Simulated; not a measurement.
Input:

Input:
```yaml
crystal:
  lattice:
    - [0.0, 3.3901503214, 3.3901503214]
    - [3.3901503214, 0.0, 3.3901503214]
    - [3.3901503214, 3.3901503214, 0.0]
  atoms:
    - { symbol: Se, position: [0.25, 0.25, 0.25] }
    - { symbol: Sn, position: [0.0, 0.0, 0.0] }
kpoints:
  mp_grid: { grid: [11, 11, 11] }
  band_path:
    path:
      - [[0.0, 0.0, 0.0], [0.5, 0.0, 0.5], [0.625, 0.25, 0.625]]  # Γ-X-U
      - [[0.375, 0.375, 0.75], [0.0, 0.0, 0.0], [0.5, 0.5, 0.5], [0.5, 0.25, 0.75], [0.5, 0.0, 0.5]]  # K-Γ-L-W-X
    npoints: 18
basis: { xc_grid: 2 }
hamiltonian:
  xc: pbe
  pseudopotentials: { kind: paw }
scf:
  n_extra_bands: 8
  convergence: { dr2_threshold: 0.0000000001 }
  occupations: { method: gaussian, width: 0.05 }
checkpoint: { write: metal.run }
output:
  forces: true
  stress: true
  eigenvalues: true
  cutoff_correction: 700 eV
  dos:
    e_range: [-15.0, 12.0]
    de: 0.05
    nscf_kmesh: { grid: [16, 16, 16] }
    projected: { site_lists: { cell: [Se, Sn] } }
```

Output (shortened):

```
Pseudopotential: Se, paw, valence charge 16
Pseudopotential: Sn, paw, valence charge 14
Functional definition: PBE
Crystal: 2 atoms, lattice volume = 77.927 Å³
Basis set: ecut = 420 eV, 1471 PW (Γ), exchange–correlation on 72×72×72 points (8 copies of the dense FFT grid, shifted against one another)
Bands: 23, of which v1, the nominal top of the filled ones, is band 15 counted from 1 (14 counted from 0)
Symmetry: 24 space group operations
Space group: F-43m (ITA 216), of the structure as read, at distance tolerance 4.3e-5 Å
k-points: 56 of 1331 (time reversal used)
SCF iter   1: F=—  HF=-11493.699854 eV  |F-HF|=—  |Δ(HF+E_count)|=         —  Δρ=2.76e-3  dr2=1.47e-2  ethr=1.77e-3  ⟨swp⟩=6.3  Hψ=6497  notcnv=0  defer=16
preconditioner: auto → none
SCF iter   2: F=—  HF=-11493.697012 eV  |F-HF|=—  |Δ(HF+E_count)|=   2.84e-3  Δρ=1.52e-3  dr2=2.95e-3  ethr=4.91e-5  ⟨swp⟩=2.0  Hψ=2320  notcnv=0  defer=143
SCF iter   3: F=—  HF=-11493.696378 eV  |F-HF|=—  |Δ(HF+E_count)|=   6.35e-4  Δρ=4.75e-4  dr2=2.82e-4  ethr=9.85e-6  ⟨swp⟩=2.0  Hψ=1580  notcnv=0  defer=143
SCF iter   4: F=—  HF=-11493.696658 eV  |F-HF|=—  |Δ(HF+E_count)|=   2.80e-4  Δρ=1.68e-4  dr2=2.19e-5  ethr=9.41e-7  ⟨swp⟩=2.9  Hψ=1788  notcnv=0  defer=143
SCF iter   5: F=—  HF=-11493.696662 eV  |F-HF|=—  |Δ(HF+E_count)|=   4.49e-6  Δρ=4.84e-5  dr2=1.35e-6  ethr=7.29e-8  ⟨swp⟩=2.0  Hψ=1703  notcnv=0  defer=143
SCF iter   6: F=—  HF=-11493.696664 eV  |F-HF|=—  |Δ(HF+E_count)|=   2.04e-6  Δρ=6.69e-6  dr2=4.57e-8  ethr=4.49e-9  ⟨swp⟩=2.0  Hψ=1706  notcnv=0  defer=143
SCF iter   7: F=—  HF=-11493.696664 eV  |F-HF|=—  |Δ(HF+E_count)|=   1.97e-7  Δρ=9.16e-7  dr2=6.16e-10  ethr=1.52e-10  ⟨swp⟩=2.1  Hψ=1429  notcnv=0  defer=143
SCF iter   8: F=-11493.696664 eV  HF=-11493.696664 eV  |F-HF|=3.09e-11  |Δ(HF+E_count)|=   3.51e-9  Δρ=3.17e-7  dr2=6.36e-11  ethr=1.00e-12  ⟨swp⟩=10.3  Hψ=6261  notcnv=0
SCF 1 converged in 8 iterations: F = -11493.696664 eV  dr2 = 6.36e-11
NSCF: frozen V_eff on 110 k-points
NSCF: frozen V_eff on 145 k-points
SCF converged after 8 iterations
Free energy (F): -11493.696664 eV
Harris-Foulkes:  -11493.696664 eV  (|F-HF|=3.09e-11)
Internal energy: -11493.696625 eV  (E = F + TS)
E sigma→0 (E₀):  -11493.696645 eV
Entropy (-TS):   -0.000039 eV (-0.020 meV/atom)
Estimated correction to a cutoff of 700 eV: -0.001329 eV
Fermi energy:    5.258295 eV
--- Per-component energies (eV) ---
  E_band       = -589.184290
  E_kinetic    = 301.978344
  E_local      = -4170.076342  (includes V_loc(G=0)·N_el)
  E_nonlocal   = -628.832202
  E_hartree    = 2115.214748
  E_xc         = -486.769253
  E_vxc        = -193.500555  (∫ρ·V_xc dr)
  E_paw        = -6043.132819  (= ΣΔE_a)
  E_vpaw       = -129.182322  (= ΣTr[D̂ρ^β])
  E_aug_tail   = -0.000564  (compensation charges beyond the density's cutoff)
  E_ewald      = -2582.078537
  E_smearing   = -0.000039  (= −TS)
  E_closure    = 0.000000  (closes the sum)
  Σ components = -11493.696664   (vs F -11493.696664, Δ=0.00e0)
  [band-id]    e_kinetic+e_local+e_nonlocal+2·e_hartree+e_vxc+e_vpaw+e_augmentation_tail = -589.184143   (vs E_band -589.184290, Δ=1.46e-4)
--- Forces (eV/Å), atoms counted from 1 ---
  atom   1  Se     0.00000000     0.00000000     0.00000000
  atom   2  Sn     0.00000000     0.00000000     0.00000000
  max |Σ_I F_I| component: 3.33e-16 eV/Å
--- Stress (GPa, compression-positive) ---
       -0.001311       0.000000       0.000000
        0.000000      -0.001311       0.000000
        0.000000       0.000000      -0.001311
  P = ⅓ Tr σ = -0.0013 GPa (-0.013 kbar)
--- Band table (eV; the first three rows and the last of 56) ---
  k-point 0: bands = ["-42.2503", "-42.2503", "-42.2503", "-42.2492", "-42.2492", "-16.5289", "-16.5289", "-16.5289", "-16.5182", "-16.5182", "-7.8964", "-0.1203", "3.0251", "3.0251", "3.0251", "6.7306", "6.7306", "6.7306", "10.0503", "12.6914", "12.6914", "13.8458", "13.8458"]
  k-point 1: bands = ["-42.2503", "-42.2503", "-42.2503", "-42.2492", "-42.2492", "-16.5292", "-16.5287", "-16.5287", "-16.5182", "-16.5182", "-7.8661", "-0.2971", "2.9763", "2.9763", "3.1061", "6.7137", "6.8161", "6.8161", "10.3762", "12.3701", "12.3701", "13.5718", "14.4116"]
  k-point 2: bands = ["-42.2503", "-42.2503", "-42.2503", "-42.2492", "-42.2492", "-16.5298", "-16.5281", "-16.5281", "-16.5181", "-16.5181", "-7.7816", "-0.7185", "2.8551", "2.8551", "3.2228", "6.8370", "7.0249", "7.0249", "11.0748", "12.0331", "12.0331", "13.2563", "15.4939"]
  k-point 55: bands = ["-42.2503", "-42.2503", "-42.2503", "-42.2492", "-42.2492", "-16.5339", "-16.5257", "-16.5234", "-16.5189", "-16.5172", "-7.3086", "-2.0886", "1.4984", "1.7754", "5.1693", "6.7917", "7.5643", "9.0855", "10.5873", "12.7326", "13.6439", "14.6141", "16.7540"]
```

Cost: around 30 core-seconds (rough) on shared cores.

The start of the workflow was typed in or built on a structure type; neither database checked (COD, Materials Project) lists it. It is not the phase usual at ambient conditions (space group No. 62). The cell was relaxed with PBE under the symmetry of its start; its stability against distortions is not shown here. The volume moved by 17 % from the start of the relaxation. A small band overlap can be real or an error of a semilocal functional. Spin–orbit coupling is left out wherever it is not named.

Potentials: the later of the program's two PAW sets.

The program is a plane-wave DFT code.
